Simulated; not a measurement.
La₃ZrBi₅: gradients before and after relaxing the atoms

Start: a measured structure from the Crystallography Open Database (COD), atoms as given.

Space group P6_3/mcm (No. 193); a = 9.7613, c = 6.5197 Å, γ = 120.00°.

| site | Wyckoff | site symmetry | x | y | z |
| --- | --- | --- | --- | --- | --- |
| La | 6g | m2m | 0.6187 | 0.0000 | 0.2500 |
| Zr | 2b | -3.m | 0.0000 | 0.0000 | 0.0000 |
| Bi9 | 6g | m2m | 0.2614 | 0.0000 | 0.2500 |
| Bi15 | 4d | 3.2 | 0.3333 | 0.6667 | 0.0000 |

One atom of each set is listed.

The numbers come from a DFT calculation (PBE, plane waves and PAW, scalar-relativistic, 420 eV cutoff, Γ-centred 4×4×5 k-points, Fermi–Dirac smearing 0.05 eV).

The largest force at the start is 0.14 eV/Å. Relaxing the ions at fixed cell moves them by 0.017 Å at most (atom 13, Bi) and 0.011 Å rms. End positions:

La (0.6179, 0.0000, 0.2500)
Zr (0.0000, 0.0000, 0.0000)
Bi9 (0.2631, 0.0000, 0.2500)
Bi15 (0.3333, 0.6667, 0.0000)

```csv
site,moved (Å),first shell before,first shell after,V_zz before (10²¹ V/m²),η before
La,0.008,"9 Bi at 3.30–3.49 Å, 2 La at 4.00 Å, 2 Zr at 4.06 Å","9 Bi at 3.31–3.46 Å, 2 La at 3.99 Å, 2 Zr at 4.07 Å",2.61,0.41
Zr,0.000,"6 Bi at 3.03 Å, 2 Zr at 3.26 Å","6 Bi at 3.04 Å, 2 Zr at 3.26 Å",-6.49,0.00
Bi9,0.017,"2 Zr at 3.03 Å, 5 La at 3.30–3.49 Å","2 Zr at 3.04 Å, 5 La at 3.31–3.46 Å",13.23,0.69
Bi15,0.000,"8 Bi at 3.26–4.00 Å, 6 La at 3.46 Å","8 Bi at 3.26–3.99 Å, 6 La at 3.45 Å",59.8,0.00
```

**Question.** How do the gradients change?

**Answer.** 

```tsv
site	V_zz after	η after	change of V_zz
La	2.52	0.55	-0.09
Zr	-6.48	0.00	+0.01
Bi9	12.40	0.82	-0.83
Bi15	59.7	0.00	-0.14
```

The largest change of V_zz is on Bi9, from 13.23 to 12.40. In per cent, |V_zz| changes by -3 on La, 0 on Zr, -6 to 0 on Bi (all sites that start above 2).

The run finds no gap above 0.1 eV (a metal, or nearly one), so the gradients can move by 10 % or more with the k-mesh. Spin–orbit coupling is left out, which by the program's warning shifts gradients at and beside heavy atoms such as Bi by some per cent, and by up to a factor of two.

Time and hardware: of two timed runs behind this (inputs of 18 atoms), the shorter took 67 s of wall time and the longer 2.4 min, on 2 threads of Arm Neoverse V2. Launch command: `dft run input.yaml --threads 2 --pin off --max-ram 5120MiB --backend cpu --events-out ev --progress --plain --runs-dir out`. The hosts were shared, so the times are rough. The program was a development build.
